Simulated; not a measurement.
This cell of NbC (rock salt) is off equilibrium:

```yaml
crystal:
  lattice:
    - [0.00000, 2.24093, 2.24093]
    - [2.24093, 0.00000, 2.24093]
    - [2.24093, 2.24093, 0.00000]
  atoms:
    - { symbol: C, position: [0.00567, 0.00567, 0.00567] }
    - { symbol: Nb, position: [0.50000, 0.50000, 0.50000] }
```

These are r2SCAN (plane waves to 500 eV, PAW, scalar-relativistic) values and carry that method's errors. k mesh 14×14×14 (Γ-centred), Fermi-Dirac smearing 0.05 eV. Energies are smeared free energies. Stress and pressure are positive under compression. With partly filled bands, energies and forces of such displacements shift with the k mesh and the smearing. NbC is run without spin polarisation. NbC was relaxed with its symmetry unable to fall.

### Question
Predict the force on every atom, in eV/Å.

### Answer
```
atom      Fx      Fy      Fz
----  ------  ------  ------
C1    -0.254  -0.254  -0.254
Nb2    0.254   0.254   0.254
```

### Question
In it atom 1 sits (0.025, 0.025, 0.025) Å away from its relaxed site. What is its energy relative to the relaxed cell?

### Answer
10 meV/cell.

(For displaced atoms, the force is minus the slope of the energy, and its curvature is a force constant, which sets phonon frequencies.)
